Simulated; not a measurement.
Relaxed-ion elastic tensor of La (hcp (Mg type), P6_3/mmc) in GPa (Voigt order), DFT-PBEsol with PAW potentials; density 6.68 g/cm³, 34.53 Å³ per atom.

|  | 1 | 2 | 3 | 4 | 5 | 6 |
|---|---|---|---|---|---|---|
| 1 | 46.5 | 10.8 | 17.4 | 0.0 | 0.0 | 0.0 |
| 2 | 10.8 | 46.5 | 17.4 | 0.0 | 0.0 | 0.0 |
| 3 | 17.4 | 17.4 | 52.1 | 0.0 | 0.0 | 0.0 |
| 4 | 0.0 | 0.0 | 0.0 | 9.0 | 0.0 | 0.0 |
| 5 | 0.0 | 0.0 | 0.0 | 0.0 | 9.0 | 0.0 |
| 6 | 0.0 | 0.0 | 0.0 | 0.0 | 0.0 | 17.8 |

Problem. Is the crystal mechanically stable?

Solution. Yes: the smallest eigenvalue of C is 9.0 GPa.

Problem. Work out the Voigt, Reuss and Hill averages.

Solution. K_V = 26.3, K_R = 25.9, K_H = 26.1; G_V = 13.8, G_R = 12.5, G_H = 13.1 GPa.

Problem. Give Young's modulus, Poisson's ratio, Pugh's ratio and the universal anisotropy index.

Solution. E = 9KG/(3K + G) = 33.7 GPa; ν = 0.28; K/G = 1.99 (ductile by the Pugh limit of 1.75); A_U = 5G_V/G_R + K_V/K_R − 6 = 0.55.

Problem. Estimate the sound speeds and the Debye temperature.

Solution. v_l = √((K + 4G/3)/ρ) = 2550 m/s, v_t = √(G/ρ) = 1400 m/s, mean 1560 m/s; Θ = (h/k)(3n/4πV)^(1/3) v_m = 143 K.

Problem. Solve the Christoffel equation for the three sound speeds along x, y, z.

Solution. Eigenvalues of C_ijkl n_j n_l equal ρv². In km/s, slowest first: x 1.16, 1.63, 2.64; y 1.16, 1.63, 2.64; z 1.16, 1.16, 2.79.

Problem. How much does each axis shrink under pressure?

Solution. Linear compressibilities β_i = Σ_j S_ij (j = 1 to 3): x 15, y 15, z 9.4 per TPa.

The workflow started from an entry of the Crystallography Open Database (COD). Its sites differ from those of the usual phase in this space group: another stacking or structure type. The PBEsol relaxation kept the symmetry of its start; its stability against distortions is not shown here. As this level gives no gap, shear constants depend on the k-mesh and smearing (Fermi–Dirac, 0.1 eV here). Spin–orbit coupling is left out wherever it is not named.

Potentials: the earlier of the program's two PAW sets. The files were generated under PBE; for other functionals the program regenerates the frozen cores, and for LDA and PBEsol the local potential too.
